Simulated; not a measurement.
Candidates compared on computed values. An acoustic mirror alternates quarter-wave layers of high and low impedance; the larger the ratio, the fewer layers.

The yardstick is bcc W. Each row is paired with the reference. Frequency 6 GHz, 3 pairs, polycrystalline averages.

Computed with a plane-wave PAW program. density: r²SCAN, relaxed cell; longitudinal speed: r²SCAN, elastic tensor, Hill average.

Runs started from generated or typed cells of the structure named: bcc W; Mg3Sb2; ZnTe; Mg2Si; ZrN. Not checked to be the ambient phase: CsGeI3 (R3m, hR5). Run without spin polarisation: FeS2. Spin–orbit coupling is left out unless named.

Model: Z = ρ v_l; layer = v_l/4f; ratio = larger Z over smaller Z; isolation ≈ 20 × 3 × log₁₀(ratio), up to a constant set by the substrate.

| crystal | density (g/cm³) | v_l (km/s) | impedance (MRayl) | quarter wave (nm) | impedance ratio | isolation (dB) |
|---|---|---|---|---|---|---|
| bcc W, reference | 19.20 | 5.28 | 101.38 | 220 | 1.000 | 0 |
| AgI (wurtzite) | 5.48 | 2.54 | 13.92 | 106 | 7.283 | 52 |
| Mg3Sb2 (P-3m1) | 4.01 | 4.22 | ? | ? | ? | ? |
| CsGeI3 (R3m, hR5) | 4.40 | 2.05 | ? | ? | ? | ? |
| SrF2 (fluorite) | 4.30 | 5.32 | 22.88 | 222 | 4.431 | 39 |
| ZnTe (zinc blende) | 5.61 | 3.86 | 21.65 | 161 | 4.683 | 40 |
| LiI (rock salt) | 4.08 | 3.09 | 12.61 | 129 | 8.040 | 54 |
| NbC (rock salt) | 7.74 | 8.78 | 67.96 | 366 | 1.492 | 10 |
| Mg2Si (Fm-3m) | 2.00 | 7.95 | 15.90 | 331 | 6.376 | 48 |
| FeS2 (Pa-3) | 5.05 | 8.31 | ? | ? | ? | ? |
| MgAl2O4 (spinel) | 3.58 | 9.80 | 35.08 | 408 | 2.890 | 28 |
| ZrN (rock salt) | 7.25 | 8.09 | 58.65 | 337 | 1.729 | 14 |

Fill in the missing entries.


- FeS2: Z = 5.05 × 8.31 = 41.97 MRayl; quarter wave: 8.31 km/s/(4 × 6 GHz) = 346 nm; impedance ratio: larger of 41.97/101.38 and its inverse = 2.416; isolation: 20 × 3 × log₁₀(2.416) = 23 dB.
- CsGeI3 (R3m, hR5): Z = 4.40 × 2.05 = 9.02 MRayl; quarter wave: 2.05 km/s/(4 × 6 GHz) = 85.4 nm; impedance ratio: larger of 9.02/101.38 and its inverse = 11.239; isolation: 20 × 3 × log₁₀(11.239) = 63 dB.
- Mg3Sb2: Z = 4.01 × 4.22 = 16.92 MRayl; quarter wave: 4.22 km/s/(4 × 6 GHz) = 176 nm; impedance ratio: larger of 16.92/101.38 and its inverse = 5.992; isolation: 20 × 3 × log₁₀(5.992) = 47 dB.

In order of impedance ratio, highest first: CsGeI3 (R3m, hR5) (11.239 ± 0.36), LiI (8.040 ± 0.25), AgI (7.283 ± 0.23), Mg2Si (6.376 ± 0.20), Mg3Sb2 (5.992 ± 0.19), ZnTe (4.683 ± 0.15), SrF2 (4.431 ± 0.14), MgAl2O4 (2.890 ± 0.091), FeS2 (2.416 ± 0.076), ZrN (1.729 ± 0.055), NbC (1.492 ± 0.047). The ± follows from allowances picked for this note (density 1 %, longitudinal speed 3 %), carried to first order and added in quadrature, each row's own inputs moving alone; ≈ joins neighbours closer than their two ± added in quadrature.

Sputtered films are textured or amorphous and softer than these crystals; shear waves need a mirror of their own. Where several phases of a formula are at hand, those over 0.1 eV/atom above the lowest were not drawn (by r²SCAN where it compared them, else by the largest value; a layered or molecular lowest phase counts only with a dispersion term); other phases could lie lower still. Rows are a sample by related chemistry or structure, familiar materials first, kept where one row at least reaches a ratio of 2.5. Limits of the draw: impedance over 8 MRayl; for moduli and speeds, an anisotropy index under 2.5, no layered crystals; no unfamiliar magnets, and cubic perovskites only if shown or known to be stable. As a rule kept out of such tables: 4f compounds, open-shell compounds run without a Hubbard term, cells found unstable in the tests at hand, cells close to a higher symmetry, and runs set to a pressure or over 12 % in volume from the crystal's fullest run.
